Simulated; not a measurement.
**Y2NiB10: field gradients at two levels of theory**

Cell: a Materials Project structure (computed, not necessarily an observed phase).

Space group Pbam (No. 55); a = 5.5369, b = 11.0592, c = 4.1415 Å.

```
site  Wyckoff  site symmetry       x       y       z
   Y       4h            ..m  0.1852  0.3626  0.5000
  Ni       2a          ..2/m  0.0000  0.0000  0.0000
  B7       4g            ..m  0.3734  0.0409  0.0000
 B11       4g            ..m  0.3391  0.1986  0.0000
 B15       4g            ..m  0.0274  0.1859  0.0000
 B19       8i              1  0.1997  0.1143  0.3013
```

One atom of each set is listed.

First run. The numbers come from a DFT calculation (PBE, plane waves and PAW, scalar-relativistic, collinear spin, 420 eV cutoff, Γ-centred 6×3×8 k-points, Fermi–Dirac smearing 0.05 eV). Start moments as typed (μB): 1.5 on each Ni, none on the rest.

```csv
site,V_zz (10²¹ V/m²),η
Y,0.84,0.96
Ni,-4.74,0.82
B7,-1.03,0.50
B11,-1.08,0.08
B15,-1.06,0.28
B19,-1.18,0.20
```

Second run. The same atoms and settings, except that the functional is r2SCAN and the cutoff is 500 eV.

(1) Given the first result, estimate the second.

Results:

(1) 

```
site   V_zz     η  change of V_zz
   Y   0.96  0.60           +0.12
  Ni  -5.04  0.76           -0.30
  B7  -1.01  0.52           +0.02
 B11  -1.07  0.08           +0.01
 B15  -1.04  0.28           +0.02
 B19  -1.17  0.20           +0.01
```

The largest change of V_zz is on Ni, from -4.74 to -5.04. In per cent, |V_zz| changes by +6 on Ni (all sites that start above 2). Where |V_zz| stays above 0.1, η moves most on Y, from 0.96 to 0.60.

With no gap above 0.1 eV, as in a metal, the gradients can converge slowly in k. Without spin–orbit coupling (the program notes it for Y) the gradients can shift by some per cent, and by up to a factor of two, as the program warns. With these PAW files V_zz is typically within 2 to 3 % of all-electron values, but misses above 10 % occur on Ni. The start moments die out, and the run ends without spin.
For the second run: The program didn't check the stability of this electronic state in full, so a lower one may lie near.

Of two timed runs behind this (inputs of 26 atoms), the shorter needed 2.9 min of wall time and the longer 7.9 min, on 2 threads of Arm Neoverse V2. Launch command: `dft run input.yaml --threads 2 --pin off --max-ram 5120MiB --backend cpu --events-out ev --progress --plain --runs-dir out`. The hosts were shared with other jobs. The program was a development build.
